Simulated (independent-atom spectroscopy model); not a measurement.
Simulated ion backscattering from a thin film (Rutherford cross sections with L'Ecuyer screening, mean atomic weights, no energy loss or resonances); ideal resolution, and atoms about as light as the ion give no peak. Conditions: 0.2 MeV ¹H ions, scattering angle 160°.

Q: Which composition gives this spectrum?

| energy (keV) | relative intensity |
| --- | --- |
| 113.4 | 0.42 |
| 156.6 | 24.6 |
| 176.3 | 21.7 |
| 188.1 | 100.0 |

In this model the signal per atom, relative to the largest, is 0.0105 for the peak at 113.4, 0.0770 for the peak at 156.6, 0.271 for the peak at 176.3, 1.00 for the peak at 188.1.

A. Li₂Cu₅P₄O₁₆
B. Li₅CuP₂O₈
C. LiCuP₃O₉
D. Li₂CuP₄O₁₂

A: A. Assignments: 113.4 Li, 156.6 O, 176.3 P, 188.1 Cu. Intensity over signal per atom gives Li 0.42/0.0105 ≈ 40, O 24.6/0.0770 ≈ 320, P 21.7/0.271 ≈ 80, Cu 100.0/1.00 ≈ 100, in the ratio 2 : 16 : 4 : 5.
